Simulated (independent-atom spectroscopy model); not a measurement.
Simulated characterisation of Sr₂MoO₄

Density 5.663 g/cm³ (from a DFT-relaxed cell); formula mass 335 g/mol; mass fractions Sr 52.3 %, Mo 28.6 %, O 19.1 %.

**Neutron scattering length density.** Computed from tabulated neutron scattering lengths and cross sections; absorption goes as the wavelength, and magnetic scattering is left out.

Wavelength 4.75 Å.

```
Scattering length density                                : 4.47 × 10⁻⁶ Å⁻²
Critical q                                               : 0.0150 Å⁻¹
Absorption coefficient                                   : 0.135 cm⁻¹
Incoherent coefficient                                   : 0.00163 cm⁻¹
N × coherent cross section (no crystal structure)        : 0.356 cm⁻¹
1/e length, absorption and incoherent                    : 72.9 mm
X-ray scattering length density at Cu Kα (rₑNΣf₁, Henke) : 42.9 × 10⁻⁶ Å⁻²
```

**Ion backscattering.** Calculated for a thin film: kinematic factor at the mean atomic weight, Rutherford cross section in the laboratory frame with L'Ecuyer screening, area = atoms × cross section. Energy loss, isotope splitting and nuclear resonances are left out, resolution is ideal, and atoms about as light as the ion give no peak.

Conditions: 1 MeV ⁴He ions, scattering angle 120°.

```csv
energy (keV),assignment,relative intensity,kinematic factor,cross section (b/sr)
464,O,8.4,0.4635,0.547
872,Sr,100.0,0.8718,13.1
882,Mo,61.0,0.8823,16.0
```
